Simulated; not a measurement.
FGe:
```yaml
crystal:
  lattice:
    - [4.28452, 0.00000, 0.00000]
    - [-2.14226, 3.71050, 0.00000]
    - [0.00000, 0.00000, 35.00000]
  atoms:
    - { symbol: Ge, position: [0.33333, 0.66667, 0.49164] }
    - { symbol: Ge, position: [0.66667, 0.33333, 0.50836] }
    - { symbol: F, position: [0.33333, 0.66667, 0.44103] }
    - { symbol: F, position: [0.66667, 0.33333, 0.55897] }
```
The layer is periodic in x and y and isolated along z.

Relaxed with PBE.

**Question.** All from PBE (plane waves, PAW), unless another level is named. Give the highest zone-centre frequency.

**Answer.** 667 cm^-1.

**Question.** And the dynamical stability at Γ?

**Answer.** no clearly imaginary mode.

Space group P-3m1 (capped honeycomb (chair)-type). The layer was typed in or built on a layer type; whether it exists free-standing was not checked. Symmetry was held in the PBE relaxation. As this level gives no gap, phonon frequencies hold no LO–TO term and depend on the k-mesh and smearing (Fermi–Dirac, 0.1 eV here).

Potentials: the later of the program's two PAW sets.
